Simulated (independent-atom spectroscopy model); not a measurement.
X-ray reflectivity of Ga₂O₃ / Rh / MgO

Model calculation of the specular X-ray reflectivity by Parratt recursion with Névot-Croce roughness and Henke factors; no beam divergence or background; θ is the grazing angle of incidence, not 2θ. Photon energy 17479.3 eV; layers from the top.

```csv
layer,density (g/cm³),thickness (nm),roughness of its top (nm)
Ga₂O₃,5.83,2.52,0.2
Rh,11.36,11.3,0.63
MgO,3.58,substrate,0.52
```

(θ (°), log₁₀ R): (0.080, -0.01), (0.110, -0.02), (0.140, -0.03), (0.170, -0.06), (0.200, -0.15), (0.230, -0.59), (0.260, -3.17), (0.290, -1.63), (0.320, -1.74), (0.350, -2.43), (0.380, -2.98), (0.410, -2.64), (0.440, -2.87), (0.470, -3.68), (0.500, -3.25), (0.530, -2.93), (0.560, -3.07), (0.590, -3.74), (0.620, -4.28), (0.650, -3.41), (0.680, -3.25), (0.710, -3.44), (0.740, -4.02), (0.770, -4.26), (0.800, -3.79), (0.830, -3.70), (0.860, -3.92), (0.890, -4.46), (0.920, -4.62), (0.950, -4.27), (0.980, -4.22), (1.010, -4.48), (1.040, -5.00), (1.070, -4.97), (1.100, -4.69), (1.130, -4.70), (1.160, -4.97), (1.190, -5.30), (1.220, -5.15), (1.250, -4.99), (1.280, -5.04), (1.310, -5.26), (1.340, -5.42), (1.370, -5.32), (1.400, -5.25), (1.430, -5.32), (1.460, -5.49), (1.490, -5.58), (1.520, -5.53), (1.550, -5.52), (1.580, -5.60), (1.610, -5.72), (1.640, -5.78), (1.670, -5.78), (1.700, -5.79), (1.730, -5.87), (1.760, -5.96), (1.790, -6.00), (1.820, -6.02), (1.850, -6.05)

The reflectivity stays below one half from 0.23° on. Away from its ends the grid shows 10 minima deeper than 0.02 in log₁₀ R, and log₁₀ R is -6.1 at 1.85°.
